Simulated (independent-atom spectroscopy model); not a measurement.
# X-ray reflectivity of CdTe / W / Sn / InP

Model calculation of the specular X-ray reflectivity by Parratt recursion with Névot-Croce roughness and Henke factors; no beam divergence or background; θ is the grazing angle of incidence, not 2θ. Photon energy 10000 eV; layers from the top.

```
layer  density (g/cm³)  thickness (nm)  roughness of its top (nm)
 CdTe              5.6            34.4                       0.52
    W            18.28            3.72                       0.45
   Sn             7.04            17.2                       0.95
  InP             4.81       substrate                       0.67
```

(θ (°), log₁₀ R): (0.060, -0.02), (0.070, -0.02), (0.080, -0.02), (0.090, -0.03), (0.100, -0.03), (0.110, -0.03), (0.120, -0.04), (0.130, -0.04), (0.140, -0.05), (0.150, -0.05), (0.160, -0.06), (0.170, -0.06), (0.180, -0.07), (0.190, -0.08), (0.200, -0.09), (0.210, -0.10), (0.220, -0.12), (0.230, -0.15), (0.240, -0.19), (0.250, -0.29), (0.260, -0.54), (0.270, -0.87), (0.280, -0.53), (0.290, -0.54), (0.300, -0.88), (0.310, -2.37), (0.320, -1.16), (0.330, -0.76), (0.340, -0.67), (0.350, -0.73), (0.360, -0.96), (0.370, -1.37), (0.380, -1.41), (0.390, -1.05), (0.400, -0.87), (0.410, -0.85), (0.420, -0.94), (0.430, -1.14), (0.440, -1.45), (0.450, -1.71)

The reflectivity stays below one half from 0.26° on. Away from its ends the grid shows 3 minima deeper than 0.02 in log₁₀ R, and log₁₀ R is -1.7 at 0.45°.
